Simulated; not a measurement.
SiB2Mo2:
Space group Cmmm (No. 65); a = 3.0547 Å, b = 11.0563 Å, c = 3.1347 Å, α = β = γ = 90.00°

```csv
atom,site,symmetry,x,y,z
Si,2a,mmm,0.0000,0.0000,0.0000
Mo,4j,m2m,0.5000,0.1366,0.5000
B,4i,m2m,0.0000,0.2063,0.0000
```
(The calculation used a cell of 5 atoms; values per cell refer to that cell.)

Relaxed with r²SCAN.

Task: Which orbitals make up the states near the Fermi level in r²SCAN (plane waves, PAW)?

Result: Within 0.5 eV of the Fermi level: Mo 4d 69 %, B 2p 11 %, Si 3s 7 %, Si 3p 6 %. Projections are on Löwdin-orthogonalised atomic valence shells; empty p or d shells of many metals are not among them.

Task: Tabulate the density of states.

Result: States/eV per cell of 5 atoms, in 0.25 eV bins, energy from the Fermi level.

| E (eV) | total | Mo 4d | B 2p | Si 3p |
|---|---|---|---|---|
| -7.85 | 0.99 | 0.28 | 0.35 | 0.13 |
| -7.60 | 0.90 | 0.26 | 0.33 | 0.12 |
| -7.35 | 0.97 | 0.27 | 0.37 | 0.13 |
| -7.10 | 1.10 | 0.31 | 0.42 | 0.17 |
| -6.85 | 1.55 | 0.45 | 0.57 | 0.30 |
| -6.60 | 2.24 | 0.71 | 0.88 | 0.39 |
| -6.35 | 1.91 | 0.64 | 0.71 | 0.34 |
| -6.10 | 2.52 | 0.95 | 0.85 | 0.48 |
| -5.85 | 2.11 | 0.78 | 0.77 | 0.36 |
| -5.60 | 2.33 | 0.90 | 0.81 | 0.45 |
| -5.35 | 2.48 | 0.98 | 0.83 | 0.51 |
| -5.10 | 2.66 | 1.14 | 0.82 | 0.53 |
| -4.85 | 2.94 | 1.34 | 0.91 | 0.53 |
| -4.60 | 4.25 | 2.16 | 1.31 | 0.59 |
| -4.35 | 5.90 | 3.13 | 1.64 | 0.83 |
| -4.10 | 2.98 | 1.79 | 0.63 | 0.42 |
| -3.85 | 1.77 | 1.08 | 0.36 | 0.24 |
| -3.60 | 1.61 | 1.14 | 0.26 | 0.15 |
| -3.35 | 1.51 | 1.12 | 0.23 | 0.11 |
| -3.10 | 1.25 | 0.93 | 0.19 | 0.10 |
| -2.85 | 0.82 | 0.61 | 0.11 | 0.07 |
| -2.60 | 0.67 | 0.51 | 0.08 | 0.06 |
| -2.35 | 0.82 | 0.63 | 0.08 | 0.08 |
| -2.10 | 1.71 | 1.38 | 0.13 | 0.14 |
| -1.85 | 2.51 | 2.01 | 0.19 | 0.22 |
| -1.60 | 2.72 | 2.17 | 0.19 | 0.22 |
| -1.35 | 2.81 | 2.24 | 0.20 | 0.21 |
| -1.10 | 3.37 | 2.68 | 0.23 | 0.22 |
| -0.85 | 3.06 | 2.46 | 0.21 | 0.17 |
| -0.60 | 1.91 | 1.52 | 0.15 | 0.11 |
| -0.35 | 1.69 | 1.23 | 0.18 | 0.09 |
| -0.10 | 1.26 | 0.85 | 0.15 | 0.06 |
| 0.15 | 1.62 | 1.06 | 0.19 | 0.10 |
| 0.40 | 1.54 | 1.03 | 0.16 | 0.12 |
| 0.65 | 1.44 | 0.94 | 0.15 | 0.13 |
| 0.90 | 1.62 | 1.04 | 0.19 | 0.16 |
| 1.15 | 2.01 | 1.29 | 0.25 | 0.21 |
| 1.40 | 2.37 | 1.60 | 0.29 | 0.23 |
| 1.65 | 2.72 | 1.97 | 0.31 | 0.21 |
| 1.90 | 3.01 | 2.19 | 0.35 | 0.21 |
| 2.15 | 3.36 | 2.36 | 0.44 | 0.25 |
| 2.40 | 4.14 | 3.03 | 0.48 | 0.27 |
| 2.65 | 3.02 | 2.08 | 0.43 | 0.21 |
| 2.90 | 2.56 | 1.56 | 0.46 | 0.19 |
| 3.15 | 2.75 | 1.56 | 0.57 | 0.22 |
| 3.40 | 1.62 | 0.78 | 0.36 | 0.16 |
| 3.65 | 2.17 | 0.95 | 0.54 | 0.21 |
| 3.90 | 1.55 | 0.63 | 0.37 | 0.17 |
| 4.15 | 1.54 | 0.64 | 0.34 | 0.14 |
| 4.40 | 1.86 | 0.71 | 0.41 | 0.17 |
| 4.65 | 2.13 | 0.70 | 0.45 | 0.23 |

The start of the workflow was typed in or built on a structure type; neither database checked (COD, Materials Project) lists it. Its standing as an ambient phase is unchecked. Symmetry was held in the r²SCAN relaxation; its stability against distortions is not shown here. No spin polarisation was allowed. Scalar-relativistic: spin–orbit coupling is off unless named, which matters more the heavier the elements.

Potentials: the earlier of the program's two PAW sets. The files were generated under PBE; for other functionals the program regenerates the frozen cores, and for LDA and PBEsol the local potential too.
